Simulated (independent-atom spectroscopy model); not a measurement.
Simulated: specular X-ray reflectivity by Parratt recursion with Névot-Croce roughness and Henke factors; no beam divergence or background; θ is the grazing angle of incidence, not 2θ. Photon energy 17479.3 eV (λ = 0.7093 Å).

Q: A film of Be lies on SiC (density 3.21 g/cm³, roughness 0.22 nm). What thickness, density and surface roughness give this curve?

| θ (°) | log₁₀ R |
| --- | --- |
| 0.1 | 0.00 |
| 0.15 | -1.35 |
| 0.2 | -2.27 |
| 0.25 | -3.06 |
| 0.3 | -4.04 |
| 0.35 | -6.05 |
| 0.4 | -4.45 |
| 0.45 | -4.14 |
| 0.5 | -4.04 |
| 0.55 | -4.04 |
| 0.6 | -4.10 |
| 0.65 | -4.20 |
| 0.7 | -4.35 |
| 0.75 | -4.53 |
| 0.8 | -4.76 |
| 0.85 | -5.06 |
| 0.9 | -5.46 |
| 0.95 | -6.09 |
| 1 | -7.63 |
| 1.05 | -6.53 |
| 1.1 | -5.99 |
| 1.15 | -5.76 |
| 1.2 | -5.65 |
| 1.25 | -5.61 |
| 1.3 | -5.64 |
| 1.35 | -5.71 |
| 1.4 | -5.83 |
| 1.45 | -6.00 |
| 1.5 | -6.23 |
| 1.55 | -6.55 |
| 1.6 | -7.03 |
| 1.65 | -7.83 |
| 1.7 | -7.85 |
| 1.75 | -7.24 |
| 1.8 | -6.94 |
| 1.85 | -6.78 |
| 1.9 | -6.71 |
| 1.95 | -6.71 |
| 2 | -6.75 |
| 2.05 | -6.84 |

A: The curve was made with thickness 3.04 nm, density 1.82 g/cm³ and roughness 0.18 nm. In a fit the fringe spacing fixes the thickness, the fringe contrast the density (the film is lighter than the substrate, whose critical angle can dominate), and the decay at high angle the roughness. Three successive clear minima on this grid, from 0.35° to 1.7°, give λ/(2Δsin θ) ≈ 3.0 nm without a refraction correction.
